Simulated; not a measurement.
MgS in space group P4_2/mmc (No. 131; Mg on 2c, S on 2e) under volume change, plane-wave PAW PBE, shape and atoms relaxed at each volume.

```csv
V (Å³/atom),E − E(relaxed) (meV/atom),P (GPa),gap on the k-mesh (eV)
21.362,33.0,5.39,1.32
22.066,13.9,3.32,1.33
22.770,3.3,1.54,1.22
23.474,0.0,0.00,1.12
24.178,?,?,?
24.883,11.4,-2.48,0.93
25.587,?,?,?
```

**Question.** Fill in the missing entries.

**Answer.** 
- 25.587, E − E(relaxed) (meV/atom): 24.5
- 25.587, P (GPa): -3.47
- 25.587, gap on the k-mesh (eV): 0.85
- 24.178, E − E(relaxed) (meV/atom): 3.0
- 24.178, P (GPa): -1.33
- 24.178, gap on the k-mesh (eV): 1.02

**Question.** What does a third-order Birch–Murnaghan fit give for V₀, B₀ and B′?

**Answer.** V₀ = 23.48 Å³/atom, B₀ = 47.6 GPa, B′ = 3.8.

The cell is a constructed one: a structure type filled with these elements; neither database checked (COD, Materials Project) lists it. COD files the formula under space group No. 225, so this cell is another polymorph or a model. Its standing as an ambient phase is unchecked. Symmetry was held in the PBE relaxation; its stability against distortions is not shown here.

Potentials: the later of the program's two PAW sets.
